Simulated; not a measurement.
According to PBE (plane waves, PAW), TaSe2 in the hexagonal phase (P6_3/mmc; Ta on 2c, Se on 4f) relaxes to a = 3.471 Å, c = 14.372 Å. Ta has 6 nearest neighbours from 2.61 Å (trigonal prismatic); Se has 3 nearest neighbours from 2.61 Å (trigonal pyramidal). Its formation energy from the elements is -0.82 eV/atom, with no fitted shifts.

Electronic character: metallic (no gap). The magnetic state found is non-magnetic (starting moments vanished).

The first step of the workflow began from a Materials Project structure, measured or hypothetical; the Crystallography Open Database files this formula in space group No. 194, but the cells were not matched. Its standing as an ambient phase is unchecked. Symmetry was held in the PBE relaxation; whether a distortion lowers the energy is not shown. The workflow began spin-polarised and lost its moments. A crystal of weakly bound layers computed without a dispersion correction: the cell and the soft elastic constants depend strongly on that. The references are the lowest solids computed at this level, not always the standard phases. Spin–orbit coupling is left out wherever it is not named.

Potentials: the earlier of the program's two PAW sets.
